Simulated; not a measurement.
Ta2O5 (space group Pmmn)

```xyz
14
Lattice="3.8384 0.0000 0.0000 0.0000 12.9931 0.0000 0.0000 0.0000 3.8686" Properties=species:S:1:pos:R:3 pbc="T T T"
Ta     0.0000     1.8992     0.0823
Ta     0.0000    11.0939     0.0823
Ta     1.9192     4.5973     3.7863
Ta     1.9192     8.3958     3.7863
O      1.9192     2.4058     0.0077
O      1.9192    10.5873     0.0077
O      0.0000     4.0907     3.8609
O      0.0000     8.9024     3.8609
O      0.0000    11.0517     1.9626
O      0.0000     1.9414     1.9626
O      1.9192     8.4380     1.9060
O      1.9192     4.5551     1.9060
O      1.9192     6.4966     3.8509
O      0.0000     0.0000     0.0177
```

The slice is a (010) plane (indices of the conventional cell) through the point (0.500, 0.500, 0.995) (fractional), spanned by u = [100] and v = [001] in vectors of this cell: u (3.84 Å) and v (3.87 Å, at 90° to u). It covers one period; positions are fractions (u, v).

All values below come from PBEsol (plane waves to 420 eV, PAW, scalar-relativistic). k mesh 7×2×7. These are valence fields of a PAW run, semicore shells included where kept as valence: close to a nucleus they are smooth pseudo fields. Spin-orbit coupling is left out, though Ta is heavy. Ta2O5 is run without spin polarisation. Ta2O5 was relaxed with its symmetry unable to fall. This structure of Ta2O5 comes from the Materials Project and wasn't matched to a measured cell, so whether it has been observed is unchecked.

Task: Predict the map of the electrostatic potential energy of an electron, from the cell's mean on the slice.

Result: 
```
v \ u  0.00  0.11  0.21  0.32  0.43  0.54  0.64  0.75  0.86  0.96
-----  ----  ----  ----  ----  ----  ----  ----  ----  ----  ----
0.93      x     x   6.6   8.3   8.9   8.6   8.8   6.9     x     x
0.86      x     x   7.2   8.7   8.7   8.8   8.7   8.2     x     x
0.79    6.0   7.0   8.5   8.9   8.9   8.9   8.9   8.7   7.5   6.3
0.71    8.7   8.9   9.1   9.0   9.0   9.0   9.0   9.1   9.0   8.8
0.64    9.5   9.5   9.4   9.2   9.1   9.1   9.2   9.3   9.4   9.5
0.57    9.9   9.6   9.5   9.4   9.3   9.3   9.3   9.5   9.6   9.9
0.50   10.0   9.8   9.6   9.4   9.4   9.3   9.4   9.6   9.7  10.0
0.43   10.0   9.7   9.6   9.4   9.3   9.3   9.4   9.6   9.7   9.9
0.36    9.6   9.7   9.5   9.4   9.3   9.2   9.3   9.5   9.6   9.6
0.29    8.8   9.2   9.3   9.2   9.1   9.1   9.2   9.3   9.2   8.9
0.21    6.1   7.4   8.7   9.0   9.0   9.0   9.0   8.9   7.8   6.4
0.14      x     x   7.4   8.9   8.8   8.9   8.8   8.4     x     x
0.07      x     x   6.7   8.4   8.9   8.6   8.9   7.0     x     x
0.00      x     x   5.6   8.3   8.7   8.5   8.8   6.7     x     x
```

Values: electrostatic potential energy of an electron, from the cell's mean, in eV. Points within 0.8 Å of a nucleus are blanked (x), as the pseudised field means little there. The zero, the cell's mean, hangs on the PAW cores.
